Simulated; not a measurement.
Sr₃SbN (anti-perovskite), relaxed with r²SCAN (plane waves, PAW): a = 5.186 Å, b = 5.186 Å, c = 5.186 Å, α = 90.00°, β = 90.00°, γ = 90.00°.

- gap (eV) = 0.57
- B₀ by P(V) fit (GPa) = 50.1

Q: The same phase is relaxed and computed with HSE06 in the same code. What are the cell and these values now?

A: a = b = c = 5.179 Å, α = β = γ = 90.00°.

- gap (eV) = 0.97
- B₀ by P(V) fit (GPa) = 49.9

Standing as an ambient phase not checked: Sr3SbN, anti-perovskite. All cells were relaxed under the symmetry of their starts (and spin orders); stability against distortions was not tested throughout. Spin–orbit coupling is left out wherever it is not named.

Potentials: the later of the program's two PAW sets.

The program is a plane-wave DFT code.
